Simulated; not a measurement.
# La₄Ge₇: field gradients at two levels of theory

Cell: a Materials Project structure (computed, not necessarily an observed phase), atoms as given.

Space group C222_1 (No. 20); a = 6.1796, b = 14.2127, c = 12.3628 Å.

| site | Wyckoff | site symmetry | x | y | z |
| --- | --- | --- | --- | --- | --- |
| La1 | 8c | 1 | 0.7409 | 0.7460 | 0.8793 |
| La5 | 4b | .2. | 0.5000 | 0.0036 | 0.7500 |
| La7 | 4a | 2.. | 0.0055 | 0.0000 | 0.5000 |
| Ge9 | 4b | .2. | 0.5000 | 0.5724 | 0.7500 |
| Ge11 | 8c | 1 | 0.2433 | 0.1703 | 0.6269 |
| Ge15 | 8c | 1 | 0.8038 | 0.8446 | 0.6519 |
| Ge19 | 8c | 1 | 0.5093 | 0.9138 | 0.5102 |

One atom of each set is listed; the run and its k-mesh use a cell of 22 atoms with edges of 7.75, 7.75, 12.36 Å.

First run. Method: Kohn–Sham DFT, PBE, plane waves and PAW, scalar-relativistic, 420 eV cutoff, Γ-centred 6×6×3 k-points, Fermi–Dirac smearing 0.05 eV.

```
site  V_zz (10²¹ V/m²)     η
 La1             -2.97  0.48
 La5             -2.66  0.91
 La7             -2.89  0.03
 Ge9             -9.15  0.75
Ge11             -9.56  0.63
Ge15            -15.26  0.62
Ge19            -11.51  0.59
```

Second run. The same atoms and settings, except that the functional is r2SCAN and the cutoff is 500 eV.

Problem. Given the first result, estimate the second.

Solution. 

```tsv
site	V_zz	η	change of V_zz
La1	-3.03	0.50	-0.06
La5	2.79	0.87	–
La7	-2.86	0.09	+0.03
Ge9	-10.33	0.84	-1.18
Ge11	-11.09	0.61	-1.53
Ge15	-16.98	0.55	-1.72
Ge19	-13.20	0.56	-1.69
```

The largest change of V_zz along a kept axis is on Ge15, from -15.26 to -16.98. In per cent, |V_zz| changes by -1 to +2 on La, +11 to +16 on Ge (all sites that start above 2, bar those whose gradient vanishes or changes sign or whose main axis turns by over 40°). On La5 the largest principal value lies along another axis in the second run, so the two V_zz can't be compared directly.

The run finds no gap above 0.1 eV (a metal, or nearly one), so the gradients can move by 10 % or more with the k-mesh. Without spin–orbit coupling (the program notes it for La) the gradients can shift by some per cent, and by up to a factor of two, as the program warns.
For the first run: The largest force is 0.3 eV/Å, so the atoms aren't at the calculated equilibrium and relaxing them would move these values.

Timing: of two timed runs behind this (inputs of 22 atoms), the shorter needed 9.9 min of wall time and the longer 20 min, on 2 threads of Arm Neoverse N1. Launch command: `dft run input.yaml --threads 2 --pin off --max-ram 5120MiB --backend cpu --events-out ev --progress --plain --runs-dir out`. The hosts were shared, and the program was a development build.
